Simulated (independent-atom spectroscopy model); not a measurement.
# Neutron scattering length density of Li₂FeSiO₄

Material: Li₂FeSiO₄, density 3.217 g/cm³ (from a cell in the Crystallography Open Database). Computed from tabulated neutron scattering lengths and cross sections; absorption goes as the wavelength, and magnetic scattering is left out.

Wavelength 2.5 Å.

* Scattering length density: 3.95 × 10⁻⁶ Å⁻²
* Critical q: 0.0141 Å⁻¹
* Absorption coefficient: 2.39 cm⁻¹
* Incoherent coefficient: 0.0269 cm⁻¹
* N × coherent cross section (no crystal structure): 0.374 cm⁻¹
* 1/e length, absorption and incoherent: 4.13 mm
* X-ray scattering length density at Cu Kα (rₑNΣf₁, Henke): 26.1 × 10⁻⁶ Å⁻²
